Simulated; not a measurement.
Data:

Relaxed HgS (cinnabar type, space group P3_221):

```yaml
crystal:
  lattice:
    - [4.46492, 0.00000, 0.00000]
    - [-2.23246, 3.86673, 0.00000]
    - [0.00000, 0.00000, 9.75823]
  atoms:
    - { symbol: Hg, position: [0.76921, 0.00000, 0.66667] }
    - { symbol: Hg, position: [0.00000, 0.76921, 0.33333] }
    - { symbol: Hg, position: [0.23079, 0.23079, 0.00000] }
    - { symbol: S, position: [0.44688, 0.00000, 0.16667] }
    - { symbol: S, position: [0.00000, 0.44688, 0.83333] }
    - { symbol: S, position: [0.55312, 0.55312, 0.50000] }
```

In each cell atom 4 (S, nearest neighbour Hg at 2.373 Å; its periodic images, 4.5 Å or more away, move with it) moves by s·(-0.624, 0.376, -0.685) (towards the nearest neighbour), the rest being held.

Method: PBE (plane waves to 420 eV, PAW, scalar-relativistic). k mesh 7×7×3 (Γ-centred), Fermi-Dirac smearing 0.05 eV. The energy includes the smearing's −TS. HgS was relaxed with its symmetry unable to fall. Spin-orbit coupling is left out, though Hg is heavy. The relaxed volume of HgS is well above the measured one; the method has no dispersion term. The zero of ΔE is the undisplaced structure.

The scan covers s from -0.240 to 0.240 Å in 11 points.

**Question.** Is the energy the same for displacements of ±0.240 Å, and if not, which side lies higher?

**Answer.** Not even: the positive side lies higher at ±0.240 Å. With its periodic images moving along, the atom's site symmetry in this cell is 2.

**Question.** What force acts on the atom along the line at s = -0.240 Å?

**Answer.** 1.56 eV/Å.

**Question.** What is the energy change at s = 0.240 Å?

**Answer.** 425 meV/cell.

**Question.** What is the force constant k = d²E/ds² of this move at s = 0?

**Answer.** 10.4 eV/Å².

(For displaced atoms, the force is minus the slope of the energy, and its curvature is a force constant, which sets phonon frequencies.)
